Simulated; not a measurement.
Here is the system:

AlBPd$_{3}$:
Space group Pm-3m (No. 221); a = 4.148 Å, b = 4.148 Å, c = 4.148 Å, α = 90.00°, β = 90.00°, γ = 90.00°

```
atom  site  symmetry       x       y       z
----  ----  --------  ------  ------  ------
Al      1a      m-3m  0.0000  0.0000  0.0000
Pd      3c    4/mm.m  0.0000  0.5000  0.5000
B       1b      m-3m  0.5000  0.5000  0.5000
```

This is the PBE-relaxed structure.

Task: All from plane-wave PAW PBE, unless another level is named. Give the electronic character.

Result: metallic (no gap).

Task: And the density of states at the Fermi level?

Result: 0.37 states/eV per atom (mean over ±0.08 eV).

Task: What about the formation energy from the elements (no fitted shifts)?

Result: -0.34 eV/atom.

Task: And the gap with spin–orbit coupling?

Result: none (metallic).

The start of the workflow was typed in or built on a structure type; neither database checked (COD, Materials Project) lists it. Its standing as an ambient phase is unchecked. The cell was relaxed with PBE under the symmetry of its start; its stability against distortions is not shown here. No spin polarisation was allowed. The references are the lowest solids computed at this level, not always the standard phases. Scalar-relativistic: spin–orbit coupling is off unless named, which matters more the heavier the elements.

Potentials: the earlier of the program's two PAW sets.
